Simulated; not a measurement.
The relaxed structure here is a generated cell of Nb: the first start was made by placing the elements on the sites of a structure type, and the end was not matched to a known phase here, so it may be hypothetical. Known forms of Nb include space group No. 229.

The end point of a relaxation of Nb. These are PBE (plane waves to 420 eV, PAW, scalar-relativistic) values and carry that method's errors.

```xyz
2
Lattice="-2.5981 2.5981 1.4209 2.5981 -2.5981 1.4209 2.5981 2.5981 -1.4209" Properties=species:S:1:pos:R:3 pbc="T T T"
Nb     0.0000     2.5981     0.7104
Nb     0.0000     0.0000     0.0000
```

Question: Determine the symmetry and give the standard cell with its independent sites.

Answer: Space group I4₁/amd, origin choice 1 (No. 141); a = b = 5.1962 Å, c = 2.8417 Å, α = β = γ = 90.00°

```tsv
atom	site	symmetry	x	y	z
Nb	4a	-4m2	0.0000	0.0000	0.0000
```

This is the AFLOW prototype A_tI4_141_a (A5, as in Sn).

Question: Give the shortest distances between elements (the closest pairs, up to four, under 3.6 Å).

Answer: Nb–Nb 2.69 Å.

```yaml
volume_per_atom: 19.18 Å³
band_gap: zero (metallic)
Density of states at the Fermi level: about 1.2 states/eV/atom (0.05 eV Fermi–Dirac broadening, 19×19×19 k-mesh)
```

No spin polarisation in the result.

The run could not lose the symmetry of its start, so the end can be a saddle point.

All atoms sit on sites fixed by symmetry, so only the cell could relax.
